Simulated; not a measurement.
Values for one crystal, relaxed and computed with r²SCAN (plane waves, PAW); other levels are named.

| Item | Value |
|---|---|
| Volume per atom | 24.32 Å³ |
| Electronic character | metallic (no gap) |
| Formation energy from the elements (no fitted shifts) | -0.32 eV/atom |
| Density of states at the Fermi level | 0.46 states/eV per atom (mean over ±0.08 eV) |

Which of these materials gives this?
A. Pr3In, Cu3Au type
B. Ce3Sn, Cu3Au type
C. GdIn, L1₀ or tetragonal B2
D. CeCd3, Fm-3m (Ce on 4a, Cd on 4b, Cd on 8c)

D, CeCd3, Fm-3m (Ce on 4a, Cd on 4b, Cd on 8c)

The workflow started from a Materials Project entry (that database holds measured and hypothetical structures alike); the Crystallography Open Database copy checked does not list it. With Ce and Cd taken as one species the cell has the higher symmetry Im-3m, as in every BiF₃-type (D0₃) crystal, an ordered superstructure of bcc. Whether it is the stable phase at ambient conditions was not checked. The cell was relaxed with r²SCAN under the symmetry of its start; whether a distortion lowers the energy is not shown. The final state is ferromagnetic, chosen from 4 collinear starts compared on coarse meshes (ties went to the first, and starts can fall back to one state), not a proven ground state. The 4f shell is in the valence, and the state reached may lie above the lowest one. Other orbital occupations within this spin state were not tried. No Hubbard U is applied. The references are the lowest solids computed at this level, not always the standard phases. Spin–orbit coupling is left out wherever it is not named.

Potentials: the later of the program's two PAW sets.
